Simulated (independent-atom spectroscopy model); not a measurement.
X-ray reflectivity of W / MgO / GaAs

Simulated: specular X-ray reflectivity by Parratt recursion with Névot-Croce roughness and Henke factors; no beam divergence or background; θ is the grazing angle of incidence, not 2θ. Photon energy 17479.3 eV; layers from the top.

```tsv
layer	density (g/cm³)	thickness (nm)	roughness of its top (nm)
W	18.49	16.3	0.87
MgO	3.15	2.25	0.48
GaAs	5.32	substrate	0.58
```

(θ (°), log₁₀ R): (0.070, -0.03), (0.090, -0.03), (0.110, -0.04), (0.130, -0.05), (0.150, -0.06), (0.170, -0.08), (0.190, -0.10), (0.210, -0.13), (0.230, -0.17), (0.250, -0.29), (0.270, -0.65), (0.290, -1.25), (0.310, -1.01), (0.330, -1.25), (0.350, -2.10), (0.370, -2.16), (0.390, -1.69), (0.410, -1.74), (0.430, -2.18), (0.450, -3.77), (0.470, -2.74), (0.490, -2.31), (0.510, -2.33), (0.530, -2.67), (0.550, -3.58), (0.570, -3.66), (0.590, -3.00), (0.610, -2.89), (0.630, -3.05), (0.650, -3.51), (0.670, -4.24), (0.690, -3.84), (0.710, -3.53), (0.730, -3.51), (0.750, -3.72), (0.770, -4.13), (0.790, -4.48), (0.810, -4.27), (0.830, -4.09), (0.850, -4.11), (0.870, -4.28), (0.890, -4.57), (0.910, -4.76), (0.930, -4.69), (0.950, -4.60), (0.970, -4.62), (0.990, -4.75), (1.010, -4.93), (1.030, -5.05), (1.050, -5.06)

The reflectivity stays below one half from 0.27° on. Away from its ends the grid shows 7 minima deeper than 0.02 in log₁₀ R, and log₁₀ R is -5.1 at 1.05°.
